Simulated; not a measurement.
A starting guess for MoN:

```xyz
2
Lattice="0.0000 2.0701 2.0701 2.0701 0.0000 2.0701 2.0701 2.0701 0.0000" Properties=species:S:1:pos:R:3 pbc="T T T"
N      0.0000     0.0000     0.0000
Mo     2.0701     2.0701     2.0701
```
Starting moments (μB, in the order of the atoms N Mo): 0.0 2.0.

Problem. What pressure does the unnamed program at the PBE level (PAW) find here?

Solution. 61.8 GPa.

Problem. Cell and atoms are relaxed under the start's symmetry. What changes?

Solution. The volume grows by 14.8 % and the energy changes by -224 meV/atom; space group Fm-3m. Structure at the end of this first relaxation, on a coarse k-mesh:
```xyz
2
Lattice="0.0000 2.1678 2.1678 2.1678 0.0000 2.1678 2.1678 2.1678 0.0000" Properties=species:S:1:pos:R:3 pbc="T T T"
N      0.0000     0.0000     0.0000
Mo     2.1678     2.1678     2.1678
```

The start of the workflow was typed in or built on a structure type; the Crystallography Open Database copy checked does not list it. COD files the formula under space group No. 186, so this cell is another polymorph or a model. Whether it is the stable phase at ambient conditions was not checked. The PBE relaxation kept the symmetry of its start; whether a distortion lowers the energy is not shown. The workflow began spin-polarised and lost its moments.

Potentials: the later of the program's two PAW sets.
